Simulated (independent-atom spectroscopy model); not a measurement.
**Electron backscattering and penetration of HoSb**

Material: HoSb, density 8.267 g/cm³ (from a cell in the Crystallography Open Database). Simulated by single-scattering Monte Carlo in a thick homogeneous target (6000 tracks per energy, so values carry statistical noise): Dirac partial-wave elastic cross sections of free atoms and continuous slowing down by the Joy-Luo formula, without straggling or secondary electrons. Tracks are followed down to 3 % of the beam energy or 100 eV, whichever is larger.

Beam tilt 0° from the normal.

| beam (keV) | backscatter coefficient | mean exit energy / beam energy | depth holding 99 % of tracks (nm) | median deposition depth (nm) | radius holding 90 % of exits (nm) |
| --- | --- | --- | --- | --- | --- |
| 5 | 0.42 | 0.73 | 150 | 41 | 71 |
| 7 | 0.42 | 0.74 | 240 | 68 | 120 |
| 15 | 0.44 | 0.76 | 750 | 220 | 390 |

Run: 0.71 s of CPU time on 1 thread of Intel(R) Xeon(R) Processor @ 2.60GHz (shared host), peak memory 0.87 GiB.
